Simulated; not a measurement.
**Question.** Each is relaxed and computed with DFT-r²SCAN with PAW potentials. Which is the only one with a gap?
(A) AlRu2C, P6_3/mmc (Al on 2d, Ru on 4f, C on 2a)
(B) AlN, P6_3/mmc (Al on 2d, N on 2c)
(C) Ti2AlC, P6_3/mmc (Ti on 4f, Al on 2d, C on 2a)
(D) AlV2C, P6_3/mmc (Al on 2d, V on 4f, C on 2a)

**Answer.** B, AlN, P6_3/mmc (Al on 2d, N on 2c). AlN: gap 4.03 eV (direct); Ti2AlC: metal; AlV2C: metal; AlRu2C: metal. Typed or built starts, not in the databases checked: AlRu2C, P6_3/mmc (Al on 2d, Ru on 4f, C on 2a). Not the usual ambient phase: AlN, P6_3/mmc (Al on 2d, N on 2c). Standing as an ambient phase not checked: Ti2AlC, P6_3/mmc (Ti on 4f, Al on 2d, C on 2a). Began spin-polarised and lost the moments: AlV2C, P6_3/mmc (Al on 2d, V on 4f, C on 2a). All cells were relaxed under the symmetry of their starts (and spin orders); stability against distortions was not tested throughout. Rows with no word on spin ran without spin polarisation. Scalar-relativistic: spin–orbit coupling is off unless named, which matters more the heavier the elements.

Potentials: the later of the program's two PAW sets.
